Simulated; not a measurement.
Given:

Co6W7:
```xyz
13
Lattice="2.3845 1.3767 8.5810 -2.3845 1.3767 8.5810 0.0000 -2.7533 8.5810" Properties=species:S:1:pos:R:3 pbc="T T T"
W      0.0000     0.0000     0.0000
Co     0.0000    -1.3490     6.5584
Co     0.0000     1.3490    19.1844
Co     1.1683     0.6745     6.5584
Co    -1.1683    -0.6745    19.1844
Co    -1.1683     0.6745     6.5584
Co     1.1683    -0.6745    19.1844
W      0.0000     0.0000     4.2357
W      0.0000     0.0000    21.5072
W      0.0000     0.0000     8.9335
W      0.0000     0.0000    16.8093
W      0.0000     0.0000    11.5994
W      0.0000     0.0000    14.1435
```

This is the r²SCAN-relaxed structure.

**Question.** All from the unnamed program at the r²SCAN level (PAW), unless another level is named. Estimate the density of states at the Fermi level.

**Answer.** 0.90 states/eV per atom (mean over ±0.08 eV).

**Question.** What about the formation energy from the elements (no fitted shifts)?

**Answer.** 0.087 eV/atom.

Space group R-3m. The start of the workflow was typed in or built on a structure type; neither database checked (COD, Materials Project) lists it. Whether it is the stable phase at ambient conditions was not checked. Symmetry was held in the r²SCAN relaxation; its stability against distortions is not shown here. The workflow began spin-polarised and lost its moments. The references are the lowest solids computed at this level, not always the standard phases. Spin–orbit coupling is left out wherever it is not named.

Potentials: the earlier of the program's two PAW sets. The files were generated under PBE; for other functionals the program regenerates the frozen cores, and for LDA and PBEsol the local potential too.
